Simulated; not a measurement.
Values for one crystal, relaxed and computed with r²SCAN in a plane-wave PAW code; other levels are named.

- Volume per atom = 20.76 Å³
- Band gap = 0.65 eV (smallest direct gap 0.66 eV)
- Formation energy from the elements (no fitted shifts) = -0.35 eV/atom
- Valence-band maximum = at Γ
- Conduction-band minimum = off the standard path, at k = (-0.031, -0.016, 0.104) in fractions of the reciprocal vectors

Q: Which compound is it?
A) RbPrSe2, R-3m (Rb on 3a, Pr on 3b, Se on 6c)
B) SnTe, rock salt
C) Co2Sn3Se3, R-3 (Pearson symbol hR32)
D) SnO2, P4_2/nmc (Sn on 2a, O on 4d)

A: C, Co2Sn3Se3, R-3 (Pearson symbol hR32)

The first step of the workflow began from a Materials Project structure, measured or hypothetical; the Crystallography Open Database copy checked does not list it. Whether it is the stable phase at ambient conditions was not checked. Symmetry was held in the r²SCAN relaxation; its stability against distortions is not shown here. The run is not spin-polarised. The references are the lowest solids computed at this level, not always the standard phases. Spin–orbit coupling is left out wherever it is not named.

Potentials: the later of the program's two PAW sets.
